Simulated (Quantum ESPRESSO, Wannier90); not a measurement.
WSe2 monolayer, plane waves to Wannier functions

```xyz
3
Lattice="3.3199 0.0000 0.0000 -1.6600 2.8751 0.0000 0.0000 0.0000 17.3244" Properties=species:S:1:pos:R:3 pbc="T T F"
W     -1.6600     0.9584     0.0000
Se     1.6600    -0.9584    -1.6622
Se     1.6600    -0.9584     1.6622
```

Structure: Materials Project mp-1821, symmetrised, not relaxed again. Method: PBEsol plane waves in Quantum ESPRESSO 7.5 (PseudoDojo norm-conserving files, 69 Ry, spinors with spin-orbit coupling), Bloch states on a 6×6×1 mesh through Γ, Wannier90 4.0.1. Density: 12×12×1 mesh, cold smearing 0.01 Ry. The layer is cut from the bulk entry, unrelaxed, and repeats every 17.3 Å along c.

A tight-binding model is made by disentanglement and projection with no localisation steps (num_iter = 0), so the 22 orbitals stay atom-like: hydrogen-like W: d; Se: p, axes along x, y, z; frozen window up to 3.55 eV relative to the valence-band maximum. It follows pw.x to 13 meV rms for states up to 2.2 eV relative to the valence-band maximum. Matrix elements depend on this choice of orbitals and windows.

### Question
What are the on-site energies relative to the valence-band maximum, and how fast do the hoppings decay?

### Answer
```csv
atom,orbitals,energy (eV)
W1,dz2↑ dz2↓,-0.46
W1,dxz↑ dxz↓ dyz↑ dyz↓,0.56
W1,dx2-y2↑ dx2-y2↓ dxy↑ dxy↓,-0.29
Se2,pz↑ pz↓,-2.23
Se2,px↑ px↓ py↑ py↓,-1.90
Se3,pz↑ pz↓,-2.23
Se3,px↑ px↓ py↑ py↓,-1.90
```

| distance of the centres (Å) | largest modulus (eV) |
|---|---|
| 2–3 | 1.5 |
| 3–4 | 1.2 |
| 4–5 | 0.22 |
| 5–6 | 0.077 |
| 6–7 | 0.096 |
| 7–8 | 0.029 |

Effective spin-orbit constants λ of λ L·S, from the same-site elements px↑–py↑ (λ/2) and dx2-y2↑–dxy↑ (λ), where they are among the larger elements: W1 d 0.25 eV.
